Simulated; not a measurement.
Problem. YTaN3 (cubic perovskite, Pm-3m) is relaxed with PBEsol (plane waves, PAW). What lattice parameters of the conventional cell result?

Solution. a = 4.014 Å.

Problem. Is it a metal or does it have a gap at this level?

Solution. No gap at this level.

The start of the workflow was typed in or built on a structure type; neither database checked (COD, Materials Project) lists it. Its standing as an ambient phase is unchecked. The cell was relaxed with PBEsol under the symmetry of its start. At this level the phase is dynamically unstable (imaginary phonons). No spin polarisation was allowed. With an odd number of electrons in the cell and no spin polarisation, the count alone makes it a metal. Scalar-relativistic: spin–orbit coupling is off unless named, which matters more the heavier the elements.

Potentials: the earlier of the program's two PAW sets. The files were generated under PBE; for other functionals the program regenerates the frozen cores, and for LDA and PBEsol the local potential too.
